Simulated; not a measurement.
Volume change when a film turns to oxide

A comparison from first-principles data. When a metal or semiconductor film converts to its oxide, the product takes more or less room than the layer it consumed. Under 1 the scale is porous; far over 2 it tends to buckle or spall.

The reference row is α-quartz SiO2. A film 2 nm thick converts fully, free to grow only along its normal.

Where the numbers come from: volume per atom: PBEsol, relaxed cell; the element's atomic volume: PBEsol, the element in its room-temperature structure; ΔH_f: PBEsol, 0 K, against the elements in the same set-up, no fitted corrections.

Definitions used: volume per host atom = V × atoms per host atom; ratio = product volume per host atom/element's volume; thickness = start × ratio.

```csv
crystal,V (Å³/atom),atoms per host atom,V of the element (Å³/atom),ΔH_f (eV/atom),product volume per host atom (Å³),Pilling–Bedworth ratio,final thickness (nm)
La2O3 (P-3m1),15.96,2.500,33.89,−3.425,39.900,1.177,2.4
PbO2 (rutile),14.20,3.000,30.04,−0.831,42.600,1.418,2.8
monoclinic HfO2,11.42,3.000,21.61,−3.522,34.260,1.585,3.2
"α-quartz SiO2, reference",12.82,3.000,20.05,−2.808,38.460,1.918,3.8
NbO2 (rutile),11.65,3.000,17.48,−2.546,34.950,1.999,4.0
IrO2 (rutile),10.51,3.000,14.05,−0.841,31.530,2.244,4.5
OsO2 (rutile),10.52,3.000,13.89,−0.937,31.560,2.272,4.5
```

Runs started from generated or typed cells of the structure named: La2O3; α-quartz SiO2; IrO2. Whether these are the forms stable at ambient conditions was not checked: OsO2 (rutile). No claim is made that these are known or stable phases: NbO2 (rutile). Spin–orbit coupling is left out unless named. No other phase of the formula is at hand at the same level beside OsO2 (rutile). ΔH_f counts from the lowest computed solid of each element, oxygen or nitrogen as a molecular crystal: Hf (P6_3/mmc), Ir (Fm-3m), La (P6_3/mmc), Nb (Im-3m), O (C2/m, antiferromagnetic), Os (P6_3/mmc), Pb (Fm-3m), Si (Fd-3m).

For OsO2 (rutile), step by step:

1. product volume per host atom: 10.52 × 3.000 = 31.560 Å³
2. Pilling–Bedworth ratio: 31.560/13.89 = 2.272
3. final thickness: 2 × 2.272 = 4.5 nm

By Pilling–Bedworth ratio (lowest first): La2O3 (1.177 ± 0.039), PbO2 (1.418 ± 0.047), monoclinic HfO2 (1.585 ± 0.053), α-quartz SiO2 (1.918 ± 0.064) ≈ NbO2 (rutile) (1.999 ± 0.066), IrO2 (2.244 ± 0.074) ≈ OsO2 (rutile) (2.272 ± 0.075). The ± follows from allowances picked for this note (volume per atom 1 %, element's atomic volume 1 %, 3 % for the model), carried to first order and added in quadrature; ≈ joins neighbours closer than their two ± added in quadrature.

Pilling–Bedworth ratio falls with the element's atomic volume in these rows (rank correlation −1.00 over 7 rows). The usual reason: large electropositive atoms shrink sharply as ions, which leaves room for the anions.

Under 1: none. From 1 to 2: La2O3, PbO2, monoclinic HfO2, α-quartz SiO2, NbO2 (rutile). Over 2: IrO2, OsO2 (rutile).

Grown layers are often amorphous and less dense than these crystals (thermal SiO2 exceeds the quartz figure). Phases over 50 meV/atom above the lowest one at hand were not drawn (by r²SCAN where it compared them, else by the largest value; a layered or molecular lowest phase counts only with a dispersion term); other phases could lie lower still. The rows are a sample and no shortlist: familiar crystals first, some related and some not, whatever their agreement with measurement; tables with many equal figures were not kept. Limits of the draw: ΔH_f under −0.1 eV/atom, no layered crystals; for ΔH_f, runs without a dispersion term, no Mn, and elements whose lowest cell is their usual one. As a rule kept out of such tables: 4f compounds, open-shell compounds run without a Hubbard term, cells found unstable in the tests at hand, cells close to a higher symmetry, and runs set to a pressure or over 12 % in volume from the crystal's fullest run.
